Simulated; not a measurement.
CaGaN:
```xyz
6
Lattice="3.5903 0.0000 0.0000 0.0000 3.5903 0.0000 0.0000 0.0000 7.5635" Properties=species:S:1:pos:R:3 pbc="T T T"
Ca     1.7952     0.0000     4.9050
Ca     0.0000     1.7952     2.6585
Ga     0.0000     1.7952     6.9337
Ga     1.7952     0.0000     0.6298
N      0.0000     1.7952     5.0713
N      1.7952     0.0000     2.4922
```

Relaxed with PBE.

### Question
Map the electron localisation function on the plane through (0.500, 0.000, 0.649) spanned by u = [0, 0, 1] and v = [1, 1, 0] in lattice vectors, from plane-wave PAW PBE.

### Answer
x is the fraction of u, y of v (the angle between them is 90°; rows are the nearest grid lines); atoms in the plane: Ca at (0.00, 0.00), Ca at (0.70, 0.50), Ga at (0.27, 0.50), Ga at (0.43, 0.00), N at (0.02, 0.50), N at (0.68, 0.00).
```
y \ x   0.000  0.0789  0.184  0.263  0.368  0.447  0.553  0.632  0.737  0.816  0.921   1.00
------  -----  ------  -----  -----  -----  -----  -----  -----  -----  -----  -----  -----
1.00    0.730   0.867  0.057  0.593  0.094  0.559  0.418  0.512  0.695  0.443  0.852  0.730
0.920   0.849   0.826  0.055  0.574  0.205  0.052  0.394  0.758  0.830  0.426  0.814  0.849
0.840   0.727   0.301  0.083  0.453  0.308  0.258  0.383  0.746  0.794  0.324  0.325  0.727
0.760   0.091   0.104  0.214  0.357  0.459  0.310  0.237  0.213  0.148  0.075  0.061  0.091
0.680   0.749   0.661  0.255  0.262  0.430  0.391  0.042  0.177  0.432  0.044  0.557  0.749
0.600   0.809   0.792  0.247  0.095  0.348  0.533  0.057  0.809  0.863  0.302  0.780  0.809
0.520   0.217   0.639  0.186  0.348  0.319  0.593  0.150  0.867  0.810  0.582  0.812  0.217
0.480   0.217   0.639  0.186  0.348  0.319  0.593  0.150  0.867  0.810  0.582  0.812  0.217
0.400   0.809   0.792  0.247  0.095  0.348  0.533  0.057  0.809  0.863  0.302  0.780  0.809
0.320   0.749   0.661  0.255  0.262  0.430  0.391  0.042  0.177  0.432  0.044  0.557  0.749
0.240   0.091   0.104  0.214  0.357  0.459  0.310  0.237  0.213  0.148  0.075  0.061  0.091
0.160   0.727   0.301  0.083  0.453  0.308  0.258  0.383  0.746  0.794  0.324  0.325  0.727
0.0800  0.849   0.826  0.055  0.574  0.205  0.052  0.394  0.758  0.830  0.426  0.814  0.849
0.000   0.730   0.867  0.057  0.593  0.094  0.559  0.418  0.512  0.695  0.443  0.852  0.730
```

The density is the valence pseudo-density with augmentation charge, so density and ELF within about 1 Å of a nucleus are not all-electron values.

Space group P4/nmm. The workflow started from a Materials Project entry (that database holds measured and hypothetical structures alike); the Crystallography Open Database files this formula in space group No. 129, but the cells were not matched. Whether it is the stable phase at ambient conditions was not checked. The cell was relaxed with PBE under the symmetry of its start; of distortions, only those at the zone centre were tested.

Potentials: the later of the program's two PAW sets.
